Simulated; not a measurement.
The relaxed structure here is a generated cell of Nb: the first start was made by placing the elements on the sites of a structure type, and the end was not matched to a known phase here, so it may be hypothetical. Known forms of Nb include space group No. 229.

The end point of a relaxation of Nb. Method: r2SCAN (plane waves to 500 eV, PAW, scalar-relativistic).

```xyz
2
Lattice="1.3202 -2.8006 0.0000 1.3202 2.8006 0.0000 0.0000 0.0000 4.9972" Properties=species:S:1:pos:R:3 pbc="T T T"
Nb     1.3202    -2.0510     3.7479
Nb     1.3202     2.0510     1.2493
```

Question: Find the space group and the Wyckoff positions (tolerance 0.01 Å).

Answer: Space group Cmcm (No. 63); a = 2.6404 Å, b = 5.6012 Å, c = 4.9972 Å, α = β = γ = 90.00°

```json
[
 {"atom": "Nb", "site": "4c", "symmetry": "m2m", "x": "0.0000", "y": "0.1338", "z": "0.2500"}
]
```

This is the AFLOW prototype A_oC4_63_c (A20).

Question: Give the shortest distances between elements (the closest pairs, up to four, under 3.6 Å).

Answer: Nb–Nb 2.64 Å.

```yaml
volume_per_atom: 18.48 Å³
band_gap: no gap (metallic)
Density of states at the Fermi level: about 1.1 states/eV/atom (0.05 eV Fermi–Dirac broadening, 19×19×9 k-mesh)
```

No spin polarisation in the result.

The run could not lose the symmetry of its start, so the end can be a saddle point.

It was reached from a disturbed copy of a P6/mmm (No. 191) cell (AFLOW prototype A_hP1_191_a (A_f, as in Sn)), against which it lies -0.42 eV/atom.
